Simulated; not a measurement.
An input:

Input:
```yaml
crystal:
  lattice:
    - [-4.3403405795, 4.3403405795, 2.5696879071]
    - [4.3403405795, -4.3403405795, 2.5696879071]
    - [4.3403405795, 4.3403405795, -2.5696879071]
  atoms:
    - { symbol: Lu, position: [0.0, 0.0, 0.0] }
    - { symbol: Zn, position: [0.0, 0.0, 0.5] }
    - { symbol: Zn, position: [0.0, 0.5, 0.0] }
    - { symbol: Zn, position: [0.5, 0.5, 0.5] }
    - { symbol: Zn, position: [0.5, 0.0, 0.0] }
    - { symbol: Zn, position: [0.3533374602, 0.0, 0.3533374602] }
    - { symbol: Zn, position: [0.6466625398, 0.0, 0.6466625398] }
    - { symbol: Zn, position: [0.0, 0.6466625398, 0.6466625398] }
    - { symbol: Zn, position: [0.0, 0.3533374602, 0.3533374602] }
    - { symbol: Zn, position: [0.2835834256, 0.5, 0.7835834256] }
    - { symbol: Zn, position: [0.7164165744, 0.5, 0.2164165744] }
    - { symbol: Zn, position: [0.5, 0.7164165744, 0.2164165744] }
    - { symbol: Zn, position: [0.5, 0.2835834256, 0.7835834256] }
kpoints:
  mp_grid: { grid: [9, 9, 9] }
hamiltonian:
  xc: r2scan
  pseudopotentials: { kind: paw }
scf:
  occupations: { method: gaussian, width: 0.1 }
relax:
  f_tol: 0.01
  max_steps: 60
  cell: { stress_tol: 0.015 }
output: { eigenvalues: true }
```

Problem. How many symmetry operations and irreducible k-points will the run report?

Solution. 16 operations, 75 of 729 k-points.

Problem. With a cutoff of 500 eV, how many plane waves at Γ?

Solution. 4905.

It took about 13 core-minutes (a rough figure) on shared server cores.

Space group I4/mmm. The first step of the workflow began from a Materials Project structure, measured or hypothetical; the Crystallography Open Database copy checked does not list it. Its standing as an ambient phase is unchecked. The cell was relaxed with r²SCAN under the symmetry of its start; its stability against distortions is not shown here. Scalar-relativistic: spin–orbit coupling is off unless named, which matters more the heavier the elements.

Potentials: the later of the program's two PAW sets.

The program is a plane-wave DFT code.
